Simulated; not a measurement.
# Computed properties of TiAl

TiAl:
Space group R-3m, hexagonal axes (No. 166); a = b = 2.8842 Å, c = 14.0027 Å, α = β = 90.00°, γ = 120.00°

```tsv
atom	site	symmetry	x	y	z
Al	3a	-3m	0.0000	0.0000	0.0000
Ti	3b	-3m	0.0000	0.0000	0.5000
```
(The calculation used a cell of 2 atoms; values per cell refer to that cell.)

Space group R-3m (No. 166); conventional cell a = b = 2.884 Å, c = 14.003 Å, α = β = 90.00°, γ = 120.00°.

Method: DFT-PBE with PAW potentials. The cell and atoms are relaxed at this level. Other levels are named where they apply.

### Cell and energy

```json
{
  "volume_per_atom": "16.81 Å³",
  "density": "3.70 g/cm³",
  "Formation energy from the elements (no fitted shifts)": "-0.18 eV/atom"
}
```

### Electronic structure

```json
{
  "electronic_character": "metallic (no gap)",
  "Density of states at the Fermi level": "1.0 states/eV per atom (mean over ±0.08 eV)"
}
```

### Mechanics

```json
{
 "Bulk modulus (Birch–Murnaghan fit)": "102 GPa",
 "Pressure derivative B′": "3.8"
}
```

The cell is a constructed one: a structure type filled with these elements; neither database checked (COD, Materials Project) lists it. It is not the phase usual at ambient conditions (space group No. 123). The cell was relaxed with PBE under the symmetry of its start; its stability against distortions is not shown here. No spin polarisation was allowed. Axis ratios of metals converge slowly with the k-mesh, so a and c are less sure than the volume. The references are the lowest solids computed at this level, not always the standard phases.

Potentials: the later of the program's two PAW sets.
